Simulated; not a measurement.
Values for one crystal, relaxed and computed with DFT-r²SCAN with PAW potentials; other levels are named.

| Quantity | Result |
|---|---|
| Volume per atom | 22.33 Å³ |
| Electronic character | metallic (no gap) |
| Formation energy from the elements (no fitted shifts) | -0.31 eV/atom |
| Density of states at the Fermi level | 0.48 states/eV per atom (mean over ±0.08 eV) |

Task: Which compound is it?
A. Al2Au, fluorite or antifluorite type
B. PtPb, NiAs type
C. MnNi, CsCl type
D. NaTl, Fd-3m (Na on 8b, Tl on 8a)

Result: B, PtPb, NiAs type

Space group P6_3/mmc (NiAs type). The first step of the workflow began from a Materials Project structure, measured or hypothetical; the Crystallography Open Database files this formula in space group No. 194, but the cells were not matched. Its standing as an ambient phase is unchecked. The cell was relaxed with r²SCAN under the symmetry of its start; whether a distortion lowers the energy is not shown. The run is not spin-polarised. The references are the lowest solids computed at this level, not always the standard phases. Spin–orbit coupling is left out wherever it is not named.

Potentials: the later of the program's two PAW sets.
